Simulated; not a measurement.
According to the unnamed program at the PBEsol level (PAW), V$_{2}$SiN in the hexagonal phase (P6_3/mmc; V on 4f, Si on 2d, N on 2a) relaxes to a = 2.894 Å, c = 12.007 Å. N has 6 nearest neighbours from 1.99 Å (octahedral). Its formation energy from the elements is -913 meV/atom, with no fitted shifts.

Electronic character: metallic (no gap). The magnetic state found is non-magnetic (starting moments vanished).

The bulk modulus is 219 GPa. The relaxed-ion elastic constants in GPa are C11 = 314, C12 = 144, C13 = 182, C33 = 371, C44 = 152. The elastic constants imply a Debye temperature near 658 K.

The start of the workflow was typed in or built on a structure type; neither database checked (COD, Materials Project) lists it. Its standing as an ambient phase is unchecked. Symmetry was held in the PBEsol relaxation; whether a distortion lowers the energy is not shown. The workflow began spin-polarised and lost its moments. As this level gives no gap, shear constants depend on the k-mesh and smearing (Fermi–Dirac, 0.1 eV here). On the denser mesh and wider smearing of the elastic run this cell carries a stress of 0.4 GPa. The references are the lowest solids computed at this level, not always the standard phases (solids in place of the gases).

Potentials: the earlier of the program's two PAW sets. The files were generated under PBE; for other functionals the program regenerates the frozen cores, and for LDA and PBEsol the local potential too.
